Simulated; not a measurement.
Given:

TiB₂:
```yaml
crystal:
  lattice:
    - [3.03179, 0.00000, 0.00000]
    - [-1.51590, 2.62561, 0.00000]
    - [0.00000, 0.00000, 3.22448]
  atoms:
    - { symbol: Ti, position: [0.00000, 0.00000, 0.00000] }
    - { symbol: B, position: [0.33333, 0.66667, 0.50000] }
    - { symbol: B, position: [0.66667, 0.33333, 0.50000] }
```

This is the PBE-relaxed structure.

### Question
All from PBE in a plane-wave PAW code, unless another level is named. Estimate the electronic character.

### Answer
metallic (no gap).

### Question
Predict the formation energy from the elements (no fitted shifts).

### Answer
-1.06 eV/atom.

### Question
Predict the density of states at the Fermi level.

### Answer
0.12 states/eV per atom (mean over ±0.08 eV).

Space group P6/mmm. The PBE relaxation kept the symmetry of its start. The run is not spin-polarised. The references are the lowest solids computed at this level, not always the standard phases.

Potentials: the earlier of the program's two PAW sets.
